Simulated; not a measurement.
A: LiNbO₃ (space group R-3c), a = b = 5.1847 Å, c = 13.6890 Å, α = β = 90.00°, γ = 120.00°
B: Sc (hcp, Mg type), a = 3.329 Å, b = 3.329 Å, c = 5.192 Å, α = 90.00°, β = 90.00°, γ = 120.00°
C: InP (wurtzite), a = b = 4.169 Å, c = 6.846 Å, α = β = 90.00°, γ = 120.00°

Scan: energy against volume (even scaling of the relaxed cell, symmetry kept). One method and one kind of scan serve all of them; meshes and ranges differ. All were relaxed with their symmetry unable to fall. InP was placed on the wurtzite prototype, a metastable form known from nanowires; bulk InP is zincblende (space group No. 216) at ambient conditions. LiNbO3 is run without spin polarisation. Sc is run without spin polarisation. The R-3c cell of LiNbO3 is its high-temperature paraelectric form, held here by symmetry; the ambient ferroelectric form has space group No. 161.

### Question
Order them by bulk modulus at fixed cell shape (fitted) (highest first) at the level r2SCAN (plane waves to 500 eV, PAW, scalar-relativistic).

### Answer
A (158 GPa), C (67.7 GPa), B (55.2 GPa)

(Under strain, the slope of the energy per volume gives the stress and its curvature an elastic modulus.)
